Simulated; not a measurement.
According to plane-wave PAW PBEsol, HfO$_{2}$ in the orthorhombic phase (Pbca; Hf on 8c, O on 8c, O on 8c) relaxes to a = 5.046 Å, b = 9.983 Å, c = 5.219 Å. O on 8c has 3 nearest neighbours from 2.04 Å (trigonal planar). Against the elements it lies at -3.50 eV/atom, with no fitted shifts.

The Kohn–Sham gap is 4.23 eV (indirect). HSE06 on the same cell gives 6.00 eV. Electrons at the band edge weigh 0.94, 0.94, 2.2 mₑ (principal values).

An equation-of-state fit gives a bulk modulus of 226 GPa. The elastic constants imply a Debye temperature near 496 K. Born charges are Hf +5.24, O -2.65 to -2.59 e.

The first step of the workflow began from a Materials Project structure, measured or hypothetical; the Crystallography Open Database files this formula in space group No. 61, but the cells were not matched. It is not the phase usual at ambient conditions (space group No. 14, 29). The PBEsol relaxation kept the symmetry of its start; its stability against distortions is not shown here. No spin polarisation was allowed. The references are the lowest solids computed at this level, not always the standard phases (solids in place of the gases). Spin–orbit coupling is left out wherever it is not named.

Potentials: the earlier of the program's two PAW sets. The files were generated under PBE; for other functionals the program regenerates the frozen cores, and for LDA and PBEsol the local potential too.
